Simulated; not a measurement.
SrAg$_{2}$Ge$_{2}$:
Space group I4/mmm (No. 139); a = 4.5104 Å, b = 4.5104 Å, c = 10.8608 Å, α = 90.00°, β = 90.00°, γ = 90.00°

```tsv
atom	site	symmetry	x	y	z
Ge	4e	4mm	0.0000	0.0000	0.3853
Ag	4d	-4m2	0.0000	0.5000	0.2500
Sr	2a	4/mmm	0.0000	0.0000	0.0000
```
(The calculation used a cell of 5 atoms; values per cell refer to that cell.)

Relaxed at zero pressure with DFT-PBE with PAW potentials.

Question: The volume is lowered by 3 % and shape and atoms relax at that volume. What pressure results, and how do the axes share the change?

Answer: 2.0 GPa; a -1.2 %, b -1.2 %, c -0.6 %; the energy rises by 4 meV/atom.

Question: Give the new structure.

Answer: 
Space group I4/mmm (No. 139); a = b = 4.456 Å, c = 10.792 Å, α = β = γ = 90.00°

| atom | site | symmetry | x | y | z |
|---|---|---|---|---|---|
| Ge | 4e | 4mm | 0.0000 | 0.0000 | 0.3858 |
| Ag | 4d | -4m2 | 0.0000 | 0.5000 | 0.2500 |
| Sr | 2a | 4/mmm | 0.0000 | 0.0000 | 0.0000 |

The phase is kept; no other phase was compared at this pressure.

The workflow started from an entry of the Crystallography Open Database (COD). Whether it is the stable phase at ambient conditions was not checked. The cell was relaxed with PBE under the symmetry of its start; whether a distortion lowers the energy is not shown. No spin polarisation was allowed.

Potentials: the later of the program's two PAW sets.
